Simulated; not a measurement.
ZrO2 (space group Pnma). The slice is one period of a (100) plane (indices of the conventional cell) through atoms, with edges u (3.42 Å) and v (5.39 Å, at 90° to u); positions are given as fractions (u, v). Atoms: Zr at (0.50, 0.77), 0.2 Å off the plane; O at (0.00, 0.00). Other atoms lie within 1 Å of the plane.

All values below come from PBEsol (plane waves to 420 eV, PAW, scalar-relativistic). k mesh 4×8×5. These are valence fields of a PAW run, semicore shells included where kept as valence: close to a nucleus they are smooth pseudo fields. This structure of ZrO2 comes from the Materials Project and wasn't matched to a measured cell, so whether it has been observed is unchecked; the measured ambient cells at hand have space group No. 14 or 29 or 137 or 225. ZrO2 is run without spin polarisation. ZrO2 was relaxed with its symmetry unable to fall.

```
|====--..                ..--==|
|**++--..                ..--++|
|--::..                    ..::|
|....                        ..|
|                              |
|                              |
|                              |
|........                ......|
|====--::..            ..::--==|
|++####==..            ..==####|
|::##@@++..            ..++@@##|
|==%%@@==..            ..==@@%%|
|%%%%##--..            ..--##%%|
|++++--..                ..--++|
|::::..                    ..::|
|                              |
|                              |
|                              |
|                              |
|....                        ..|
|==--..                    ..--|
|%%**--..                ..--**|
|**++==..                ..==++|
|  ::--..                ..--::|
```
Scale: ten equal steps from 0.000 (start of ' ') to 0.087 (end of '@'), in the order ' .:-=+*#%@'. Values: density of the highest valence band (whole band, smooth part) in e/Å³. The map has 15 points along u (two characters each, u = 0 at the left) and 24 along v (v = 0 in the bottom row). 

**Question.** Around which element is the density of the highest valence band (whole band, smooth part) largest on this plane?

**Answer.** O. Mean over a disc round each atom, of radius 0.45 times the shortest bond: O 0.029, Zr 0.003 e/Å³.
